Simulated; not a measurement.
**Property card for two-dimensional Ti$_{2}$NO$_{2}$**

Ti$_{2}$NO$_{2}$:
```
CELL_PARAMETERS angstrom
      2.89435     0.00000     0.00000
     -1.44717     2.50658     0.00000
      0.00000     0.00000    36.00000
ATOMIC_POSITIONS crystal
  O  0.00000 0.00000 0.43380
  Ti 0.66667 0.33333 0.46261
  N  0.00000 0.00000 0.50000
  Ti 0.33333 0.66667 0.53739
  O  0.00000 0.00000 0.56620
```
The run is spin-polarised; the moments on the two Ti atoms are parallel.
The layer is periodic in x and y and isolated along z.

Method: the unnamed program at the r²SCAN+D4 level (PAW). Lattice and atoms are relaxed at this level; other levels are named.

### Structure

```json
{
 "In-plane lattice": "a = 2.894 Å",
 "distance_between_the_outermost_nuclei": "4.77 Å"
}
```

### Electronic structure

```json
{
  "electronic_character": "metallic",
  "work_function": "6.92 eV"
}
```

### Magnetism

```json
{
  "magnetic_order": "ferromagnetic",
  "net_moment": "0.11 μB per atom"
}
```

Space group P-3m1 (M2XT2 MXene (hcp sites)-type): the O atoms sit in line with N along the normal, and other O sites are not compared here. The layer was typed in or built on a layer type; whether it exists free-standing was not checked. The cell was relaxed with r²SCAN+D4 under the symmetry of its start; whether a distortion lowers the energy is not shown. Magnetic state: ferromagnetic, the only order shown here, not a proven ground state. Other orbital occupations within this spin state were not tried. No Hubbard U is applied. The compound may be a true metal, but semilocal functionals without U, or a wrong spin order, can also close a gap.

Potentials: the later of the program's two PAW sets.
